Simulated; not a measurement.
Rb2P2Pt, in the lowest among the structures calculated here: Cmcm (No. 63), oS20; a = 6.5524 Å, b = 14.3813 Å, c = 6.1616 Å, α = 90.00°, β = 90.00°, γ = 90.00°; Rb 4c (0.000, 0.211, 0.750); Rb 4c (0.000, 0.420, 0.250); P 8g (0.166, 0.104, 0.250); Pt 4a (0.000, 0.000, 0.000). Method: r2SCAN (plane waves to 500 eV, PAW, scalar-relativistic). Element references, the lowest calculated here: Pt (I4/mmm, not the ambient form), P (Cmce), Rb (Im-3m).

Total energies (eV/atom, σ → 0; comparable only within this code, potentials and settings):

```
phase           E (eV/atom)
--------------  -----------
Rb2P2Pt (Cmcm)    -4123.173
Pt (I4/mmm)      -12538.256
P (Cmce)           -759.167
Rb (Im-3m)        -3278.010
```

### Question
What is the formation energy of this Cmcm form of Rb2P2Pt from the element references listed?

### Answer
E_f = -4123.173 − [2 × (-3278.010) + 2 × (-759.167) + 1 × (-12538.256)] / 5 = -0.65 eV/atom (-3.3 eV per formula unit).

Pt's ambient form is fcc, which lies lower than the I4/mmm form used here, so the formation energy from the ambient elements is somewhat less negative. Static energies, no anion corrections, no zero-point energy. Values are rounded to 0.01 eV/atom. Spin-orbit coupling is missing from these energies, which matters for elements this heavy. The compounds carry no spin polarisation.
